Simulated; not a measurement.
CaCd₂Sb₂:
```cif
data_CaCd2Sb2
_chemical_formula_sum 'Ca1 Cd2 Sb2'
_space_group_name_H-M_alt 'P-3m1'
_space_group_IT_number 164
_space_group_name_Hall '-P 3 2"'
_cell_length_a 4.68143
_cell_length_b 4.68143
_cell_length_c 7.62558
_cell_angle_alpha 90.000
_cell_angle_beta 90.000
_cell_angle_gamma 120.000
loop_
_atom_site_label
_atom_site_type_symbol
_atom_site_symmetry_multiplicity
_atom_site_Wyckoff_symbol
_atom_site_fract_x
_atom_site_fract_y
_atom_site_fract_z
_atom_site_occupancy
Ca1 Ca 1 a 0.00000 0.00000 0.00000 1
Cd1 Cd 2 d 0.66667 0.33333 0.36995 1
Sb1 Sb 2 d 0.33333 0.66667 0.23811 1
```

Relaxed with r²SCAN.

**Question.** Which orbitals make up the states near the band edges in DFT-r²SCAN with PAW potentials?

**Answer.** Top 1 eV of the valence band: Sb 5p 88 %, outside the projected shells 8 %. Bottom 1 eV of the conduction band: Cd 5s 39 %, Sb 5p 17 %, Ca 4s 8 %, outside the projected shells 32 %. Projections are on Löwdin-orthogonalised atomic valence shells; empty p or d shells of many metals are not among them.

**Question.** Tabulate the density of states.

**Answer.** States/eV per cell of 5 atoms, in 0.25 eV bins, energy from the valence-band maximum.

| E (eV) | total | Sb 5p | Cd 5s | Ca 4s |
|---|---|---|---|---|
| -7.85 | 0.00 | 0.00 | 0.00 | 0.00 |
| -7.60 | 0.00 | 0.00 | 0.00 | 0.00 |
| -7.35 | 0.00 | 0.00 | 0.00 | 0.00 |
| -7.10 | 0.00 | 0.00 | 0.00 | 0.00 |
| -6.85 | 0.00 | 0.00 | 0.00 | 0.00 |
| -6.60 | 0.00 | 0.00 | 0.00 | 0.00 |
| -6.35 | 0.00 | 0.00 | 0.00 | 0.00 |
| -6.10 | 0.00 | 0.00 | 0.00 | 0.00 |
| -5.85 | 0.00 | 0.00 | 0.00 | 0.00 |
| -5.60 | 0.00 | 0.00 | 0.00 | 0.00 |
| -5.35 | 0.00 | 0.00 | 0.00 | 0.00 |
| -5.10 | 0.37 | 0.22 | 0.12 | 0.01 |
| -4.85 | 3.23 | 1.88 | 1.07 | 0.09 |
| -4.60 | 3.76 | 2.13 | 1.14 | 0.10 |
| -4.35 | 3.79 | 2.09 | 1.05 | 0.08 |
| -4.10 | 1.71 | 0.93 | 0.46 | 0.02 |
| -3.85 | 0.75 | 0.42 | 0.21 | 0.01 |
| -3.60 | 0.72 | 0.47 | 0.15 | 0.03 |
| -3.35 | 1.00 | 0.74 | 0.12 | 0.05 |
| -3.10 | 2.21 | 1.77 | 0.13 | 0.10 |
| -2.85 | 2.16 | 1.75 | 0.11 | 0.07 |
| -2.60 | 3.25 | 2.68 | 0.12 | 0.10 |
| -2.35 | 3.52 | 2.94 | 0.11 | 0.08 |
| -2.10 | 3.36 | 2.84 | 0.08 | 0.06 |
| -1.85 | 3.83 | 3.25 | 0.08 | 0.05 |
| -1.60 | 3.79 | 3.27 | 0.06 | 0.04 |
| -1.35 | 4.72 | 4.16 | 0.04 | 0.03 |
| -1.10 | 2.74 | 2.40 | 0.02 | 0.02 |
| -0.85 | 1.51 | 1.32 | 0.01 | 0.01 |
| -0.60 | 0.95 | 0.84 | 0.01 | 0.00 |
| -0.35 | 0.49 | 0.44 | 0.00 | 0.00 |
| -0.10 | 0.14 | 0.13 | 0.00 | 0.00 |
| 0.15 | 0.00 | 0.00 | 0.00 | 0.00 |
| 0.40 | 0.00 | 0.00 | 0.00 | 0.00 |
| 0.65 | 0.05 | 0.01 | 0.03 | 0.00 |
| 0.90 | 0.43 | 0.06 | 0.19 | 0.04 |
| 1.15 | 1.16 | 0.19 | 0.47 | 0.11 |
| 1.40 | 3.06 | 0.54 | 1.15 | 0.22 |
| 1.65 | 3.89 | 0.69 | 1.15 | 0.19 |
| 1.90 | 4.46 | 0.77 | 1.04 | 0.21 |
| 2.15 | 3.62 | 0.64 | 0.83 | 0.22 |
| 2.40 | 3.73 | 0.48 | 0.58 | 0.17 |
| 2.65 | 4.70 | 0.49 | 0.54 | 0.12 |
| 2.90 | 3.91 | 0.25 | 0.22 | 0.11 |
| 3.15 | 5.36 | 0.29 | 0.23 | 0.16 |
| 3.40 | 6.00 | 0.24 | 0.16 | 0.17 |
| 3.65 | 7.26 | 0.23 | 0.13 | 0.15 |
| 3.90 | 5.94 | 0.19 | 0.09 | 0.10 |
| 4.15 | 2.98 | 0.12 | 0.05 | 0.10 |

The workflow started from a Materials Project entry (that database holds measured and hypothetical structures alike); the Crystallography Open Database files this formula in space group No. 164, but the cells were not matched. Its standing as an ambient phase is unchecked. The r²SCAN relaxation kept the symmetry of its start; its stability against distortions is not shown here. Spin–orbit coupling is left out wherever it is not named.

Potentials: the later of the program's two PAW sets.
